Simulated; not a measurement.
The relaxed structure here is a generated cell of Ta2Si: the first start was made by placing the elements on the sites of a structure type, and the end was not matched to a known phase here, so it may be hypothetical.

The end point of a relaxation of Ta$_{2}$Si. Method: r2SCAN (plane waves to 500 eV, PAW, scalar-relativistic).

```cif
data_Si2Ta4
_chemical_formula_sum 'Ta4 Si2'
_space_group_name_H-M_alt 'P 1'
_space_group_IT_number 1
_cell_length_a 5.24790
_cell_length_b 5.24790
_cell_length_c 5.24790
_cell_angle_alpha 90.000
_cell_angle_beta 90.000
_cell_angle_gamma 90.000
loop_
_space_group_symop_operation_xyz
  'x, y, z'
loop_
_atom_site_label
_atom_site_type_symbol
_atom_site_fract_x
_atom_site_fract_y
_atom_site_fract_z
_atom_site_occupancy
Ta1 Ta 0.75000 0.75000 0.75000 1
Ta2 Ta 0.75000 0.25000 0.25000 1
Ta3 Ta 0.25000 0.75000 0.25000 1
Ta4 Ta 0.25000 0.25000 0.75000 1
Si1 Si 0.00000 0.00000 0.00000 1
Si2 Si 0.50000 0.50000 0.50000 1
```

Question: Find the space group and the Wyckoff positions (tolerance 0.01 Å).

Answer: Space group Pn-3m, origin choice 1 (No. 224); a = b = c = 5.248 Å, α = β = γ = 90.00°

```tsv
atom	site	symmetry	x	y	z
Ta	4c	.-3m	0.7500	0.7500	0.7500
Si	2a	-43m	0.0000	0.0000	0.0000
```

This is the AFLOW prototype A2B_cP6_224_b_a (C3, as in Cu2O).

Question: Give the shortest distances between elements (the closest pairs, up to four, under 3.6 Å).

Answer: Si–Ta 2.27 Å.

The volume per atom comes out as 24.09 Å³. The band gap is zero (metallic) and the density of states at the Fermi level is about 1.6 states/eV/atom (0.05 eV Fermi–Dirac broadening, 9×9×9 k-mesh).

The calculation was run without spin polarisation, so it does not show whether the cell would be magnetic.

The run could not lose the symmetry of its start: the end is stationary, and may be a saddle point rather than a minimum.

All atoms sit on sites fixed by symmetry, so only the cell could relax.
